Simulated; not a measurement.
Input file for the program:

Input:
```yaml
crystal:
  lattice:
    - [2.2172684213, 0.0, 0.0]
    - [-1.1086342107, 1.9202107799, 0.0]
    - [0.0, 0.0, 3.4906293578]
  atoms:
    - { symbol: Be, position: [0.3333333333, 0.6666666667, 0.75] }
    - { symbol: Be, position: [0.6666666667, 0.3333333333, 0.25] }
kpoints:
  mp_grid: { grid: [21, 21, 12] }
basis: { xc_grid: 2 }
hamiltonian:
  xc: pbe
  dispersion: d3bj
  pseudopotentials: { paw: { folder: ./paw }, kind: paw }
scf:
  occupations: { method: gaussian, width: 0.1 }
relax:
  f_tol: 0.01
  max_steps: 60
  cell: { stress_tol: 0.03 }
output: { eigenvalues: true }
```

Output (shortened):

```
Pseudopotential: Be, paw, valence charge 2
Functional definition: PBE
Crystal: 2 atoms, lattice volume = 14.862 Å³
Basis set: ecut = 420 eV, 299 PW (Γ), exchange–correlation on 30×30×48 points (8 copies of the dense FFT grid, shifted against one another)
Bands: 6, of which v1, the nominal top of the filled ones, is band 2 counted from 1 (1 counted from 0)
Symmetry: 24 space group operations
Space group: P63/mmc (ITA 194), of the structure as read, at distance tolerance 2.5e-5 Å
k-points: 336 of 5292
SCF iter   1: F=—  HF=-186.312170 eV  |F-HF|=—  |Δ(HF+E_count)|=         —  Δρ=1.54e-2  dr2=2.51e-2  ethr=3.10e-3  ⟨swp⟩=4.5  Hψ=16637  notcnv=0
preconditioner: auto → none
SCF iter   2: F=—  HF=-186.269714 eV  |F-HF|=—  |Δ(HF+E_count)|=   4.25e-2  Δρ=9.34e-3  dr2=9.51e-3  ethr=6.29e-4  ⟨swp⟩=1.3  Hψ=4837  notcnv=0
SCF iter   3: F=—  HF=-186.258079 eV  |F-HF|=—  |Δ(HF+E_count)|=   1.16e-2  Δρ=5.77e-4  dr2=4.07e-5  ethr=2.38e-4  ⟨swp⟩=1.0  Hψ=2014  notcnv=0
SCF iter   4: F=—  HF=-186.258078 eV  |F-HF|=—  |Δ(HF+E_count)|=   1.92e-6  Δρ=2.48e-5  dr2=5.56e-8  ethr=2.50e-9  ⟨swp⟩=4.0  Hψ=10802  notcnv=0
SCF iter   5: F=-186.258077 eV  HF=-186.258077 eV  |F-HF|=1.65e-9  |Δ(HF+E_count)|=   1.00e-7  Δρ=4.74e-6  dr2=2.15e-9  ethr=1.39e-9  ⟨swp⟩=1.0  Hψ=5719  notcnv=0
SCF 1 converged in 5 iterations: F = -186.258077 eV  dr2 = 2.15e-9
relax step   1: F+E_penalty+E_count = -186.25807745 eV  Δ(F+E_penalty+E_count) = +0.000e0 eV  max|allowed force component| = 1.850e-16 eV/Å  Δτ_max = 0.0000 Å  P = -0.019 GPa  Ω = 14.862 Å³  (5 SCF iters, dr2 threshold 1.00e-7 eV, accepted)
Crystal: 2 atoms, lattice volume = 14.858 Å³
iter 1 solved again at ethr=2.04e-7 eV; its pass at ethr=3.10e-3 eV (dr2=8.16e-6 eV) is discarded
SCF iter   1: F=—  HF=-186.258250 eV  |F-HF|=—  |Δ(HF+E_count)|=         —  Δρ=2.82e-4  dr2=8.09e-6  ethr=2.04e-7  ⟨swp⟩=2.3  Hψ=19117  notcnv=0
preconditioner: auto → none
SCF iter   2: F=—  HF=-186.258278 eV  |F-HF|=—  |Δ(HF+E_count)|=   2.85e-5  Δρ=1.32e-4  dr2=1.75e-6  ethr=2.02e-7  ⟨swp⟩=1.0  Hψ=2016  notcnv=0
SCF iter   3: F=-186.258278 eV  HF=-186.258278 eV  |F-HF|=5.33e-10  |Δ(HF+E_count)|=   2.01e-7  Δρ=4.48e-6  dr2=1.31e-9  ethr=5.00e-9  ⟨swp⟩=2.1  Hψ=5783  notcnv=0
SCF 2 converged in 3 iterations: F = -186.258278 eV  dr2 = 1.31e-9
relax step   2: F+E_penalty+E_count = -186.25827820 eV  Δ(F+E_penalty+E_count) = -2.008e-4 eV  max|allowed force component| = 1.110e-16 eV/Å  Δτ_max = 0.0000 Å  P = -0.024 GPa  Ω = 14.858 Å³  energy of the carried Pulay correction = +2.780e-6 eV  (3 SCF …
Crystal: 2 atoms, lattice volume = 14.855 Å³
iter 1 solved again at ethr=5.79e-9 eV; its pass at ethr=3.10e-3 eV (dr2=2.32e-7 eV) is discarded
SCF iter   1: F=—  HF=-186.258253 eV  |F-HF|=—  |Δ(HF+E_count)|=         —  Δρ=4.91e-5  dr2=2.31e-7  ethr=5.79e-9  ⟨swp⟩=2.2  Hψ=18990  notcnv=0
preconditioner: auto → none
SCF iter   2: F=—  HF=-186.258283 eV  |F-HF|=—  |Δ(HF+E_count)|=   2.99e-5  Δρ=2.06e-5  dr2=4.17e-8  ethr=5.78e-9  ⟨swp⟩=2.5  Hψ=2673  notcnv=0
SCF iter   3: F=-186.258283 eV  HF=-186.258283 eV  |F-HF|=8.42e-11  |Δ(HF+E_count)|=   4.20e-9  Δρ=2.28e-6  dr2=3.89e-10  ethr=8.42e-10  ⟨swp⟩=3.0  Hψ=4377  notcnv=0
SCF 3 converged in 3 iterations: F = -186.258283 eV  dr2 = 3.89e-10
relax step   3: F+E_penalty+E_count = -186.25828260 eV  Δ(F+E_penalty+E_count) = -4.399e-6 eV  max|allowed force component| = 2.128e-16 eV/Å  Δτ_max = 0.0000 Å  P = -0.010 GPa  Ω = 14.855 Å³  energy of the carried Pulay correction = +3.578e-6 eV  (3 SCF …
Crystal: 2 atoms, lattice volume = 14.855 Å³
iter 1 solved again at ethr=1.28e-9 eV; its pass at ethr=3.10e-3 eV (dr2=5.13e-8 eV) is discarded
SCF iter   1: F=—  HF=-186.258250 eV  |F-HF|=—  |Δ(HF+E_count)|=         —  Δρ=7.57e-6  dr2=2.75e-9  ethr=1.28e-9  ⟨swp⟩=3.1  Hψ=23327  notcnv=0
preconditioner: auto → none
SCF iter   2: F=—  HF=-186.258280 eV  |F-HF|=—  |Δ(HF+E_count)|=   2.98e-5  Δρ=1.36e-6  dr2=4.03e-11  ethr=6.88e-11  ⟨swp⟩=2.9  Hψ=3200  notcnv=0
SCF iter   3: F=—  HF=-186.258280 eV  |F-HF|=—  |Δ(HF+E_count)|=  1.04e-10  Δρ=7.40e-7  dr2=1.15e-11  ethr=1.00e-12  ⟨swp⟩=4.2  Hψ=5631  notcnv=0
SCF iter   4: F=-186.258280 eV  HF=-186.258280 eV  |F-HF|=0.00e0  |Δ(HF+E_count)|=  4.52e-11  Δρ=2.15e-8  dr2=3.58e-14  ethr=1.00e-12  ⟨swp⟩=4.0  Hψ=5037  notcnv=0
SCF 4 converged in 4 iterations: F = -186.258280 eV  dr2 = 3.58e-14
relax step   4: F+E_penalty+E_count = -186.25827966 eV  Δ(F+E_penalty+E_count) = +2.938e-6 eV  max|allowed force component| = 2.776e-16 eV/Å  Δτ_max = 0.0000 Å  P = -0.010 GPa  Ω = 14.855 Å³  stress off target by 1.07e-2 GPa  SCF on the basis re-selected at …
basis re-selected at this cell: Δ(F+E_penalty+E_count) = +2.938e-6 eV, ΔP =  0.000 GPa vs the last step
the relaxation is at rest under the 24 symmetry operations that the run kept from its start: a minimum is not shown …
SCF converged after 4 iterations
Stability not checked: this state was not tested for a lower state beside it, because too few of the mixer's solves of this state at the end of the SCF gave a …
Free energy (F): -186.258280 eV
Harris-Foulkes:  -186.258280 eV  (|F-HF|=0.00e0)
Internal energy: -186.256872 eV  (E = F + TS)
E sigma→0 (E₀):  -186.257576 eV
Entropy (-TS):   -0.001408 eV (-0.704 meV/atom)
Fermi energy:    8.757353 eV
--- Per-component energies (eV) ---
  E_band       = 13.884631
  E_kinetic    = 44.414217
  E_local      = 6.935904  (includes V_loc(G=0)·N_el)
  E_nonlocal   = 7.815867
  E_hartree    = 0.082073
  E_xc         = -41.464114
  E_vxc        = -42.206664  (∫ρ·V_xc dr)
  E_paw        = -118.035698  (= ΣΔE_a)
  E_vpaw       = -3.238836  (= ΣTr[D̂ρ^β])
  E_aug_tail   = -0.000001  (compensation charges beyond the density's cutoff)
  E_ewald      = -85.247307
  E_disp       = -0.757812  (pairwise vdW)
  E_smearing   = -0.001408  (= −TS)
  E_closure    = 0.000000  (closes the sum)
  Σ components = -186.258280   (vs F -186.258280, Δ=0.00e0)
  [band-id]    e_kinetic+e_local+e_nonlocal+2·e_hartree+e_vxc+e_vpaw+e_augmentation_tail = 13.884631   (vs E_band 13.884631, Δ=4.61e-9)
--- Forces (eV/Å), atoms counted from 1 ---
  atom   1  Be     0.00000000     0.00000000     0.00000000
  atom   2  Be     0.00000000     0.00000000     0.00000000
  max |Σ_I F_I| component: 0.00e0 eV/Å
--- Stress (GPa, compression-positive) ---
       -0.009612       0.000000       0.000000
        0.000000      -0.009612       0.000000
        0.000000       0.000000      -0.010719
  P = ⅓ Tr σ = -0.0100 GPa (-0.100 kbar)
--- Band table (eV; the first three rows and the last of 336) ---
  k-point 0: bands = ["-2.9805", "4.0055", "9.9742", "25.5877", "25.5877", "28.5474"]
  k-point 1: bands = ["-2.9192", "3.6498", "10.4763", "25.6450", "25.6450", "28.5297"]
  k-point 2: bands = ["-2.7355", "2.8238", "11.7403", "25.8145", "25.8145", "28.4638"]
  k-point 335: bands = ["7.5303", "7.5303", "9.0519", "9.0519", "15.5434", "15.5434"]
--- Relaxed structure (3 steps of the walk, 3 accepted, 1 SCFs on fresh bases) ---
  F+E_penalty+E_count = -186.25827966 eV   max|allowed force component| = 2.776e-16 eV/Å   (the final SCF, on the basis selected at the relaxed cell)
  cell:  # Å, volume = 14.8554 Å³
    - [2.213998813389231, 2.882491846824979e-11, 0.0]
    - [-1.1069994067195787, 1.9173792163292647, 0.0]
    - [0.0, 0.0, 3.4994430861204138]
  atoms:
    - { symbol: Be, position: [0.33333333333333337, 0.6666666666666667, 0.7500000000000001] }
    - { symbol: Be, position: [0.6666666666666666, 0.33333333333333326, 0.25000000000000006] }
```

Cost: about 10 core-seconds (a rough figure) on shared cores.

Space group P6_3/mmc (hcp (Mg type)). The PBE+D3(BJ) relaxation kept the symmetry of its start. The pairwise dispersion correction was not fitted to metals.

Potentials: the earlier of the program's two PAW sets.

The program is a plane-wave DFT code.
